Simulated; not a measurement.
Problem. Each is relaxed and computed with DFT-PBE with PAW potentials. Which is the only metal?
A) GaN, wurtzite
B) GaSb, L1₀ or tetragonal B2
C) Ga2O3, Pna2_1 (Pearson symbol oP40)
D) GaP, zinc blende

Solution. B, GaSb, L1₀ or tetragonal B2. GaSb: metal; GaN: gap 1.71 eV (direct); Ga2O3: gap 2.10 eV; GaP: gap 1.58 eV (direct). Constructed cells (a structure type filled with these elements, in neither database checked): GaSb, L1₀ or tetragonal B2. Typed or built starts, not in the databases checked: Ga2O3, Pna2_1 (Pearson symbol oP40). Not the usual ambient phase: GaSb, L1₀ or tetragonal B2; Ga2O3, Pna2_1 (Pearson symbol oP40). All cells were relaxed under the symmetry of their starts (and spin orders); stability against distortions was not tested throughout. Scalar-relativistic: spin–orbit coupling is off unless named, which matters more the heavier the elements.

Potentials: the later of the program's two PAW sets.
